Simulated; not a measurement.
LuAl2Ge2 in space group P-3m1 (No. 164; Al on 2d, Lu on 1a, Ge on 2d) at seven volumes, r²SCAN in a plane-wave PAW code, shape and atoms relaxed at each. One row is withheld.

```json
[
 {"V (Å³/atom)": "18.168", "P (GPa)": "9.33"},
 {"V (Å³/atom)": "18.767", "P (GPa)": "5.72"},
 {"V (Å³/atom)": "19.366", "P (GPa)": "2.63"},
 {"V (Å³/atom)": "19.965", "P (GPa)": "0.00"},
 {"V (Å³/atom)": "20.564", "P (GPa)": "-2.22"},
 {"V (Å³/atom)": "21.162", "P (GPa)": "?"},
 {"V (Å³/atom)": "21.761", "P (GPa)": "-5.74"}
]
```

Task: Fit the shown pressures and predict the withheld one.

Result: Third-order Birch–Murnaghan: P = (3/2)B₀(x^(7/2) − x^(5/2))[1 + (3/4)(B′ − 4)(x − 1)] with x = (V₀/V)^(2/3). Least squares on the six rows gives V₀ = 19.967 Å³/atom, B₀ = 80.45 GPa, B′ = 4.35. At V = 21.162, x = 0.9620 and P = -4.12 GPa. The run itself gave -4.10 GPa.

The workflow started from an entry of the Crystallography Open Database (COD). Whether it is the stable phase at ambient conditions was not checked. The r²SCAN relaxation kept the symmetry of its start; its stability against distortions is not shown here. Scalar-relativistic: spin–orbit coupling is off unless named, which matters more the heavier the elements.

Potentials: the later of the program's two PAW sets.
